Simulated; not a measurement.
Ca(CdSb)2 (space group P-3m1)

```cif
data_CaCd2Sb2
_chemical_formula_sum 'Ca1 Cd2 Sb2'
_space_group_name_H-M_alt 'P-3m1'
_space_group_IT_number 164
_space_group_name_Hall '-P 3 2"'
_cell_length_a 4.63413
_cell_length_b 4.63413
_cell_length_c 7.49041
_cell_angle_alpha 90.000
_cell_angle_beta 90.000
_cell_angle_gamma 120.000
loop_
_atom_site_label
_atom_site_type_symbol
_atom_site_symmetry_multiplicity
_atom_site_Wyckoff_symbol
_atom_site_fract_x
_atom_site_fract_y
_atom_site_fract_z
_atom_site_occupancy
Ca1 Ca 1 a 0.00000 0.00000 0.00000 1
Cd1 Cd 2 d 0.66667 0.33333 0.37017 1
Sb1 Sb 2 d 0.33333 0.66667 0.23503 1
```

Grid over V/V₀ and (c/a)/(c/a)₀, subscript 0 meaning the relaxed cell; the conventional c axis lies along z; no internal relaxation.

These are PBEsol (plane waves to 420 eV, PAW, scalar-relativistic) values and carry that method's errors. k mesh 12×12×6 (Γ-centred), Fermi-Dirac smearing 0.05 eV. Stress and pressure are positive under compression. As the atoms are clamped, bonds stretch with the cell, which overstates energies and stresses. As the smearing reaches across the gap at some points, the response to shear is sensitive to the k mesh, so small differences along c/a are uncertain. Ca(CdSb)2 was relaxed with its symmetry unable to fall. Spin-orbit coupling is left out, though Sb is heavy. The last digit holds for this mesh only.

Changes of σxx (GPa) from the point V/V₀ = 1.000, (c/a)/(c/a)₀ = 1.000 when one coordinate moves alone (two changes are said to add if the coupling is within 5 % of the smaller one, nearly so within 20 %):

```
point                               change
----------------------------------  ------
V/V₀ = 1.000, (c/a)/(c/a)₀ = 0.920   -1.70
V/V₀ = 1.000, (c/a)/(c/a)₀ = 0.947   -1.19
V/V₀ = 1.000, (c/a)/(c/a)₀ = 0.973   -0.62
V/V₀ = 0.920, (c/a)/(c/a)₀ = 1.000    5.10
V/V₀ = 0.947, (c/a)/(c/a)₀ = 1.000    3.14
V/V₀ = 0.973, (c/a)/(c/a)₀ = 1.000    1.45
V/V₀ = 1.027, (c/a)/(c/a)₀ = 1.000   -1.25
V/V₀ = 1.053, (c/a)/(c/a)₀ = 1.000   -2.32
V/V₀ = 1.080, (c/a)/(c/a)₀ = 1.000   -3.24
V/V₀ = 1.000, (c/a)/(c/a)₀ = 1.027    0.67
V/V₀ = 1.000, (c/a)/(c/a)₀ = 1.053    1.37
V/V₀ = 1.000, (c/a)/(c/a)₀ = 1.080    2.08
```

Q: What is the change at V/V₀ = 0.973, (c/a)/(c/a)₀ = 1.053, where both move, and how far is it from the sum?

A: The sum of the single changes is 1.45 + (1.37) = 2.82; the calculation gives 2.95, so the coupling contributes 0.13 (under 20 % of the smaller single change, nearly additive).

Q: Do the two effects add at V/V₀ = 1.053, (c/a)/(c/a)₀ = 1.080? Give the computed change.

A: The sum of the single changes is -2.32 + (2.08) = -0.24; the calculation gives -0.56, so the coupling contributes -0.32 (under 20 % of the smaller single change, nearly additive).

(Under strain, the slope of the energy per volume gives the stress and its curvature an elastic modulus.)
